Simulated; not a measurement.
ZnGa2S4 in space group I-4 (No. 82; Zn on 2d, Ga on 2a, Ga on 2c, S on 8g), DFT-PBEsol with PAW potentials. The conduction-band minimum lies at Γ, with 1 equivalent valley. Second derivatives d²E/dk² of the lowest band at one valley (eV·Å²), along Cartesian directions:

```json
[
 {"direction": "[100]", "d²E/dk²": "38.10"},
 {"direction": "[010]", "d²E/dk²": "38.10"},
 {"direction": "[001]", "d²E/dk²": "30.80"},
 {"direction": "[110]", "d²E/dk²": "38.07"},
 {"direction": "[101]", "d²E/dk²": "34.43"},
 {"direction": "[011]", "d²E/dk²": "34.43"}
]
```

Task: Find the principal effective masses, the density-of-states mass and the conductivity mass.

Result: Off-diagonal terms follow from H_xy = H[110] − (H_xx + H_yy)/2, and m*/mₑ = 7.620 eV·Å² over each eigenvalue: 0.20, 0.20, 0.25. One valley's DOS mass (m₁m₂m₃)^(1/3) = 0.21, conductivity mass 3/(Σ 1/mᵢ) = 0.21 mₑ.

Task: What effective density of states Nc follows at 300 K for parabolic valleys?

Result: Nc = 2.509e19 × 1 × (0.21)^(3/2) ≈ 2.4e18 cm⁻³.

The first step of the workflow began from a Materials Project structure, measured or hypothetical; the Crystallography Open Database copy checked does not list it. Whether it is the stable phase at ambient conditions was not checked. The cell was relaxed with PBEsol under the symmetry of its start; whether a distortion lowers the energy is not shown. Spin–orbit coupling is left out wherever it is not named.

Potentials: the later of the program's two PAW sets.

Edges and masses are those of Kohn–Sham bands, whose gap is no quasiparticle gap.
